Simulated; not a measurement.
MgZnO2 in space group R-3m (No. 166; Mg on 3a, Zn on 3b, O on 6c) at seven volumes, DFT-HSE06 with PAW potentials, shape and atoms relaxed at each. One row is withheld.

| V (Å³/atom) | P (GPa) | gap on the k-mesh (eV) |
|---|---|---|
| 8.661 | 20.36 | 5.24 |
| 8.947 | 12.45 | 4.96 |
| 9.233 | 5.72 | 4.70 |
| 9.518 | -0.03 | 4.46 |
| 9.804 | ? | ? |
| 10.089 | -9.15 | 4.01 |
| 10.375 | -12.74 | 3.80 |

Problem. Fit the shown pressures and predict the withheld one.

Solution. Third-order Birch–Murnaghan: P = (3/2)B₀(x^(7/2) − x^(5/2))[1 + (3/4)(B′ − 4)(x − 1)] with x = (V₀/V)^(2/3). Least squares on the six rows gives V₀ = 9.517 Å³/atom, B₀ = 177.1 GPa, B′ = 4.22. At V = 9.804, x = 0.9804 and P = -4.94 GPa. The run itself gave -4.95 GPa.

Problem. Do the same for the gap.

Solution. A parabola in y = ln(V/V₀) gives E_g = 4.46 + (-7.9)y + (4)y² eV; at y = 0.0297 that is 4.23 eV. The run gave 4.23 eV.

The workflow started from a Materials Project entry (that database holds measured and hypothetical structures alike); the Crystallography Open Database copy checked does not list it. With Mg and Zn taken as one species the cell has the higher symmetry Fm-3m, so it may be an ordered model of a mixed-site phase. Its standing as an ambient phase is unchecked. Symmetry was held in the HSE06 relaxation; its stability against distortions is not shown here.

Potentials: the later of the program's two PAW sets.
